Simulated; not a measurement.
A starting guess for ScRhN₂:

```yaml
crystal:
  lattice:
    - [1.58741, 0.91649, 6.67590]
    - [-1.58741, 0.91649, 6.67590]
    - [0.00000, -1.83298, 6.67590]
  atoms:
    - { symbol: Sc, position: [0.50000, 0.50000, 0.50000] }
    - { symbol: Rh, position: [0.00000, 0.00000, 0.00000] }
    - { symbol: N, position: [0.88776, 0.88776, 0.88776] }
    - { symbol: N, position: [0.11224, 0.11224, 0.11224] }
```

Spin-polarised; directions of the starting spins, atom by atom: 0 ↑ 0 0.

Question: What pressure and largest force component does plane-wave PAW PBEsol find here?

Answer: -16.4 GPa and 3.39 eV/Å.

Question: Cell and atoms are relaxed under the start's symmetry. What changes?

Answer: The volume shrinks by 10.4 % and the energy changes by -596 meV/atom; space group R-3m. Structure at the end of this first relaxation, on a coarse k-mesh:
```yaml
crystal:
  lattice:
    - [1.60873, 0.92880, 5.82465]
    - [-1.60873, 0.92880, 5.82465]
    - [0.00000, -1.85761, 5.82465]
  atoms:
    - { symbol: Sc, position: [0.50000, 0.50000, 0.50000] }
    - { symbol: Rh, position: [0.00000, 0.00000, 0.00000] }
    - { symbol: N, position: [0.89579, 0.89579, 0.89579] }
    - { symbol: N, position: [0.10421, 0.10421, 0.10421] }
```

The start of the workflow was typed in or built on a structure type; neither database checked (COD, Materials Project) lists it. Whether it is the stable phase at ambient conditions was not checked. Symmetry was held in the PBEsol relaxation; whether a distortion lowers the energy is not shown. The workflow began spin-polarised and lost its moments.

Potentials: the later of the program's two PAW sets.
